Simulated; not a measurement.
CoPdO2:
```xyz
4
Lattice="1.4070 0.8123 5.8805 -1.4070 0.8123 5.8805 0.0000 -1.6247 5.8805" Properties=species:S:1:pos:R:3 pbc="T T T"
Co     0.0000     0.0000     8.8208
Pd     0.0000     0.0000     0.0000
O      0.0000     0.0000    15.6553
O      0.0000     0.0000     1.9862
```

Relaxed with PBEsol. Special points in fractions of this cell's reciprocal vectors: Γ (0.000, 0.000, 0.000); T (0.500, 0.500, 0.500); H2 (0.821, 0.179, 0.500); H0 (0.500, -0.179, 0.179); L (0.500, 0.000, 0.000); S0 (0.340, -0.340, 0.000); S2 (0.660, 0.000, 0.340); F (0.500, 0.000, 0.500).

### Question
List the band energies nearest the Fermi level at these points for the unnamed program at the PBEsol level (PAW).

### Answer
In eV from the Fermi level; about four levels below and three above (degenerate sets whole), none deeper than 8.9 eV; … stands for higher levels left out; points with the same levels are listed once.

```tsv
k	below	above
Γ	-1.81 -1.81 -1.56 -1.56 -1.05	2.09 2.09 …
T	-1.68 -1.68 -0.87 -0.87 -0.53	1.78 1.78 …
H2	-2.12 -1.33 -1.19 -0.72	0.44 1.30 1.69
L	-1.46 -1.05 -0.77 -0.42	0.75 1.32 1.64
S0	-2.13 -1.34 -1.20 -0.70	0.42 1.31 1.65
F	-1.65 -1.04 -0.84 -0.42	0.13 1.97 2.08
```

Space group R-3m. The PBEsol relaxation kept the symmetry of its start; of distortions, only those at the zone centre were tested. The workflow began spin-polarised and lost its moments. No Hubbard U is applied. The compound is a true metal: with an odd number of electrons per cell and no moments, a band must stay partly filled. Scalar-relativistic: spin–orbit coupling is off unless named, which matters more the heavier the elements.

Potentials: the earlier of the program's two PAW sets. The files were generated under PBE; for other functionals the program regenerates the frozen cores, and for LDA and PBEsol the local potential too.
